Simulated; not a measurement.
Relaxation: CmSi₂

input.yaml:

```yaml
crystal:
  lattice:
    - [-0.010094, 4.010001, -0.035459]
    - [4.049127, -0.010094, -0.014154]
    - [2.044017, 2.061333, -6.884098]
  atoms:
    - { symbol: Cm, position: [0.024922, 0.999509, 0.007985], spin: 7.0 }
    - { symbol: Cm, position: [0.752599, 0.251935, 0.517916], spin: 7.0 }
    - { symbol: Si, position: [0.421918, 0.45137, 0.152063] }
    - { symbol: Si, position: [0.170511, 0.6687, 0.669658] }
    - { symbol: Si, position: [0.306248, 0.856432, 0.357626] }
    - { symbol: Si, position: [0.58787, 0.58525, 0.8284] }
kpoints:
  mp_grid: { grid: [5, 5, 3], shift: [0.5, 0.0, 0.5] }
magnetization:
  spin_polarized: true
scf:
  occupations: { method: gaussian, width: 0.0243 }
  lower_state_search: "off"
hamiltonian:
  pseudopotentials: { kind: paw }
  xc: r2scan
basis:
  ecutwfc: 500
  fft_grid_basis: typed
relax:
  max_steps: 40
  cell: { p_target: 0.0 }
  f_tol: 0.03
output:
  forces: true
  stress: true
  eigenvalues: true
  populations: true
  elf: true
  write_potential: true
  volumetric_format: npy
  dos:
    e_range: [-12, 8]
    de: 0.05
    projected: { site_lists: { Cm: [Cm], Si: [Si] } }
  write_density: true
  bader: false
checkpoint:
  read: saved_state
```

Run with:

```bash
dft run input.yaml --threads 2 --pin off --max-ram 4096MiB --backend cpu --events-out ev --progress --plain --runs-dir out
```

Origin of the cell: a strained cell with displaced atoms, so it need not be a known compound.

The saved state is a converged single point of the same cell, with its larger moments on Cm1 up, Cm2 up.

Steps («new basis» is an SCF on plane waves selected anew at the same cell):

```tsv
step	ΔF (meV/atom)	max force component (eV/Å)	P (GPa)	volume (Å³)	SCF iterations	step was
1	0.0	2.769	6.65	111.36	7	accepted
2	-73.4	0.894	0.89	116.57	12	accepted
3	-95.2	0.227	0.06	116.68	11	accepted
4	-95.8	0.054	0.29	116.72	8	accepted
5	-96.1	0.013	0.06	116.94	7	accepted
6	-96.2	0.013	-0.01	117.05	7	accepted
7	-96.2	0.011	-0.03	117.10	9	accepted
8	-96.3	0.012	0.00	117.05	8	accepted
9	-96.5	0.012	0.01	117.05	10	new basis
```

The starting structure.

Space group P1 (No. 1); the run's cell has a = 4.010 Å, b = 4.049 Å, c = 7.471 Å, α = 73.97°, β = 73.54°, γ = 90.29°. Shortest distances: Si–Si 2.15 Å, Cm–Si 2.88 Å.

After:

Space group P-1 (No. 2); the run's cell has a = 4.149 Å, b = 4.046 Å, c = 7.540 Å, α = 74.99°, β = 73.83°, γ = 90.08°. Shortest distances: Si–Si 2.34 Å, Cm–Si 3.04 Å.

```xyz
6
Lattice="-0.0029 4.1489 -0.0077 4.0462 -0.0030 0.0196 1.9885 2.0878 -6.9666" Properties=species:S:1:pos:R:3 pbc="T T T"
Cm    4.0998    0.0171   -0.0196
Cm    2.0577    4.1777   -3.5226
Si    2.0644    2.0972   -1.1774
Si    4.0778    2.1046   -4.7096
Si    4.0926    2.0981   -2.3649
Si    4.0682    4.1770   -5.7993
```

- Free energy lowered by: 96.5 meV/atom
- Volume change: 5.10 %
- Final pressure: 0.01 GPa
- Relaxation steps listed: 9
- Gap on the mesh: none (metal)
- Site moments at the end (small spheres, which read low): Cm1 +6.7, Cm2 +6.7 μB
- Total moment: 13.33 μB

Caveats: f shells without a U or exact exchange are poorly placed; no spin-orbit coupling, though heavy elements are present; the k mesh is coarse if the cell is a metal; the magnetic state was chosen at the start cell and may not be the lowest after relaxing; the program can leave such a cell on a higher state.

Time: 6.3 min on 2 threads of Intel(R) Xeon(R) Platinum 8375C CPU @ 2.90GHz (Ice Lake) (shared host), peak memory 0.85 GiB, from a saved density.
